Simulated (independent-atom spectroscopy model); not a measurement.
# Photoelectron survey of Rb₂FeCuF₆

Material: Rb₂FeCuF₆, density 4.449 g/cm³ (from a DFT-relaxed cell). Simulated survey. Each area is atoms × Dirac-Hartree-Slater cross section × dipole angular factor (unpolarised light) × TPP-2M mean free path, with flat transmission and tabulated elemental binding energies, so there are no chemical shifts. The TPP-2M gap parameter is set to 0, which shortens the paths if the solid is an insulator. Listed are full shells bound by more than 14 eV, with kinetic energy above 150 eV and area above 1 % of the strongest (a doublet is listed only if both partners pass the cuts on binding and kinetic energy, and then whole if its stronger partner passes 1 %); Auger lines and the 2s levels of N, O and F are left out, and shallow levels are bands in real solids.

Conditions: photon energy 1486.7 eV, 54.7° between source and analyser.

```csv
binding energy (eV),assignment,relative intensity
15.3,Rb 4p3/2,4.9
16.3,Rb 4p1/2,2.6
30.5,Rb 4s,3.0
52.7,Fe 3p,9.7
75.1,Cu 3p3/2,9.5
77.3,Cu 3p1/2,4.9
91.3,Fe 3s,4.3
112.0,Rb 3d5/2,28.2
113.0,Rb 3d3/2,19.4
122.5,Cu 3s,5.4
239.1,Rb 3p3/2,42.4
248.7,Rb 3p1/2,21.8
326.7,Rb 3s,17.9
685.4,F 1s,100.0
706.8,Fe 2p3/2,38.7
719.9,Fe 2p1/2,19.8
844.6,Fe 2s,14.7
932.7,Cu 2p3/2,47.9
952.3,Cu 2p1/2,24.1
1096.7,Cu 2s,12.7
```

Q: How do the shares of the listed intensity compare with the atomic fractions?

A: Rb: 32.5 % of the intensity, 20.0 % of the atoms; Cu: 24.2 % of the intensity, 10.0 % of the atoms; F: 23.2 % of the intensity, 60.0 % of the atoms; Fe: 20.2 % of the intensity, 10.0 % of the atoms. Subshell cross sections and mean free paths differ from peak to peak.
